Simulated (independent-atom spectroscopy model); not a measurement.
Ion backscattering of BPd₂

Material: BPd₂, density 9.928 g/cm³ (from a cell in the Crystallography Open Database). Simulated ion backscattering from a thin film (Rutherford cross sections with L'Ecuyer screening, mean atomic weights, no energy loss or resonances); ideal resolution, and atoms about as light as the ion give no peak.

Conditions: 1 MeV ⁴He ions, scattering angle 170°.

| energy (keV) | assignment | relative intensity | kinematic factor | cross section (b/sr) |
| --- | --- | --- | --- | --- |
| 214 | B | 0.45 | 0.2136 | 0.0983 |
| 861 | Pd | 100.0 | 0.8612 | 10.9 |

Question: How do the shares of the listed intensity compare with the atomic fractions?

Answer: Pd: 99.6 % of the intensity, 66.7 % of the atoms; B: 0.4 % of the intensity, 33.3 % of the atoms. The Rutherford cross section grows roughly as Z².
